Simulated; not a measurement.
MnS:
```yaml
crystal:
  lattice:
    - [1.83075, 1.05698, 5.94448]
    - [-1.83075, 1.05698, 5.94448]
    - [0.00000, -2.11397, 5.94448]
  atoms:
    - { symbol: Mn, position: [0.00000, 0.00000, 0.00000], spin: 4.5 }
    - { symbol: S, position: [0.75000, 0.75000, 0.75000] }
    - { symbol: Mn, position: [0.50000, 0.50000, 0.50000], spin: -4.5 }
    - { symbol: S, position: [0.25000, 0.25000, 0.25000] }
```

Relaxed with r²SCAN. Special points in fractions of this cell's reciprocal vectors: Γ (0.000, 0.000, 0.000); T (0.500, 0.500, 0.500); H2 (0.812, 0.188, 0.500); H0 (0.500, -0.188, 0.188); L (0.500, 0.000, 0.000); S0 (0.344, -0.344, 0.000); S2 (0.656, 0.000, 0.344); F (0.500, 0.000, 0.500).

Task: List the band energies nearest the valence-band maximum at these points for plane-wave PAW r²SCAN.

Result: In eV from the valence-band maximum; about four levels below and three above (degenerate sets whole), none deeper than 8.9 eV; points with the same levels are listed once.

```csv
k,below,above
Γ ↑,-1.25 -1.25 -1.19 -1.12 -1.12,2.36 2.36 2.47
T ↑,-2.31 -2.31 -2.31 0.00 0.00,2.23 2.26 2.26
H2 ↑,-2.41 -2.37 -1.11 -0.80,2.44 2.59 3.00
L ↑,-2.67 -2.36 -0.87 -0.70,1.76 2.92 3.14
S0 ↑,-2.44 -2.32 -1.14 -0.83,2.41 2.67 2.92
F ↑,-2.67 -2.47 -0.89 -0.44,1.70 2.57 3.07
```

Space group R-3m (nearly rock salt). The cell lies within 0.08 Å of space group Fm-3m (rock salt), so the lower symmetry may be a remainder of the relaxation or due to the spin order. The cell was relaxed with r²SCAN under the symmetry of its start, as lowered by the spin order. The final state is antiferromagnetic, chosen from 3 collinear starts compared on coarse meshes (ties went to the first, and starts can fall back to one state), not a proven ground state. Other orbital occupations within this spin state were not tried. No Hubbard U is applied. Point labels and valley counts follow the cell and symmetry of the run, lower than the named group.

Potentials: the later of the program's two PAW sets.
